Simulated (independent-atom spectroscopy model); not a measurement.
**YbMg₂Bi₂: ion backscattering**

Material: YbMg₂Bi₂, density 7.184 g/cm³ (from a cell in the Crystallography Open Database). Calculated for a thin film: kinematic factor at the mean atomic weight, Rutherford cross section in the laboratory frame with L'Ecuyer screening, area = atoms × cross section. Energy loss, isotope splitting and nuclear resonances are left out, resolution is ideal, and atoms about as light as the ion give no peak.

Conditions: 1.5 MeV ⁴He ions, scattering angle 170°.

```
energy (keV)  assignment  relative intensity  kinematic factor  cross section (b/sr)
         775          Mg                 2.0            0.5170                 0.318
        1368          Yb                35.7            0.9123                  11.2
        1390          Bi               100.0            0.9268                  15.7
```
